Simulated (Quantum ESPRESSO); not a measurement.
```
FH4N
1.0
    4.40767     0.00000     0.00000
   -2.20383     3.81715     0.00000
    0.00000     0.00000     7.13632
H N F
8 2 2
Direct
  0.53787   0.07575   0.92307
  0.46213   0.53788   0.42307
  0.92425   0.46213   0.92307
  0.46213   0.92425   0.42307
  0.53787   0.46213   0.92307
  0.07575   0.53788   0.42307
  0.33333   0.66667   0.22863
  0.66667   0.33333   0.72863
  0.33333   0.66667   0.37471
  0.66667   0.33333   0.87471
  0.33333   0.66667   0.99203
  0.66667   0.33333   0.49203
```
The cell was made here from a computed Materials Project entry: F11 and its equivalents moved by 0.04 Å along (0.00, 0.00, -1.00), space group kept. The parent is H4NF in P6₃mc; whether this form has been observed was not checked. Stability against distortions was not tested.

A lattice sum over point charges, one formal value an element (H +1, N -3, F -1), with no Sternheimer factor, costs far less than a self-consistent run. Taken along the main axis of each site's self-consistent tensor, it gives:

| site | V along that axis, point charges (a.u.) |
|---|---|
| H1 (atoms 1, 2, 3, 4, 5, 6) | -0.752 |
| H2 (atoms 7, 8) | -0.744 |
| N (atoms 9, 10) | 0.000 |
| F (atoms 11, 12) | -0.009 |

How do the values of a PBE PAW density (pw.x of a modified build of Quantum ESPRESSO, JTH datasets) with the all-electron reconstruction of Petrilli and co-workers compare?


```tsv
site	Vzz, PAW (a.u.)	PAW over point charges
H1	0.247	-0.3
H2	0.251	-0.3
N	0.029	–
F	-0.035	4.0
```
Along that axis the sign differs on H1, H2.  Cores are frozen. Against all-electron runs on small test molecules, this scheme's |Vzz| missed by −3 to +1 % on H, under 1 % on N, −6 to +4 % (−29 % in KF) on F.
